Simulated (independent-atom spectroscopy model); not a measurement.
**GdBPd₃: electron backscattering and penetration**

Material: GdBPd₃, density 11.354 g/cm³ (from a cell in the Crystallography Open Database). Monte Carlo simulation with 6000 electron tracks, free-atom Dirac elastic cross sections and the Joy-Luo stopping power; no straggling, secondaries or channelling.

Input settings:

```yaml
task: "sem"
elements: ["Gd", "B", "Pd"]
counts: [1, 1, 3]
density: 11.354   # g/cm^3
beam_energy: [3, 20, 50]   # keV
tilt: 70   # deg
```

Beam tilt 70° from the normal.

| beam (keV) | backscatter coefficient | mean exit energy / beam energy | depth holding 99 % of tracks (nm) | median deposition depth (nm) | radius holding 90 % of exits (nm) |
| --- | --- | --- | --- | --- | --- |
| 3 | 0.62 | 0.79 | 40 | 8.4 | 24 |
| 20 | 0.65 | 0.84 | 740 | 190 | 410 |
| 50 | 0.67 | 0.85 | 3300 | 860 | 1800 |

Run: 1.4 s of CPU time on 1 thread of Intel(R) Xeon(R) Processor @ 2.60GHz (shared host), peak memory 0.87 GiB.
